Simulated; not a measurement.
Rb2CrAgF6, in the lowest of the structures calculated here: Fm-3m (No. 225), cF40; a = 8.6094 Å, b = 8.6094 Å, c = 8.6094 Å, α = 90.00°, β = 90.00°, γ = 90.00°; Rb 8c (0.250, 0.250, 0.250); Cr 4a (0.000, 0.000, 0.000); Ag 4b (0.500, 0.500, 0.500); F 24e (0.000, 0.000, 0.222). All values below come from r2SCAN (plane waves to 500 eV, PAW, scalar-relativistic). Element references, the lowest calculated here: Cr (Im-3m, antiferromagnetic), Rb (C2/m, a distorted bcc cell, not the ambient form), Ag (Fm-3m), F (R-3m, a generated molecular cell); gases are represented by their molecular solids.

Total energies (eV/atom, σ → 0; comparable only within this code, potentials and settings):

| phase | E (eV/atom) |
|---|---|
| Rb2CrAgF6 (Fm-3m) | -2241.155 |
| Cr (Im-3m) | -3382.714 |
| Rb (C2/m) | -3277.996 |
| Ag (Fm-3m) | -7603.941 |
| F (R-3m) | -806.898 |

What is the formation energy of this Fm-3m form of Rb2CrAgF6 from the elements?

E_f = -2241.155 − [2 × (-3277.996) + 1 × (-3382.714) + 1 × (-7603.941) + 6 × (-806.898)] / 10 = -2.75 eV/atom (-27.5 eV per formula unit).

Static energies, no anion corrections, no zero-point energy. Values are rounded to 0.01 eV/atom. Spin state reached: ferromagnetic (net 0.30 μB/atom); other spin orders were not run from this start. The d or f electrons are treated with no Hubbard U.
